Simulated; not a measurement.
NaF:
```yaml
crystal:
  lattice:
    - [0.00000, 2.29726, 2.29726]
    - [2.29726, 0.00000, 2.29726]
    - [2.29726, 2.29726, 0.00000]
  atoms:
    - { symbol: Na, position: [0.00000, 0.00000, 0.00000] }
    - { symbol: F, position: [0.50000, 0.50000, 0.50000] }
```

Relaxed with r²SCAN.

Question: Give charges and volumes of the independent atoms from Bader basins, DFT-r²SCAN with PAW potentials.

Answer: 

```tsv
atom	Bader charge (e)	Bader volume (Å³)
Na1	+0.89	7.8
F2	-0.89	16.5
```

Space group Fm-3m (rock salt). The r²SCAN relaxation kept the symmetry of its start; phonons on a q-mesh show no instability.

Potentials: the later of the program's two PAW sets.
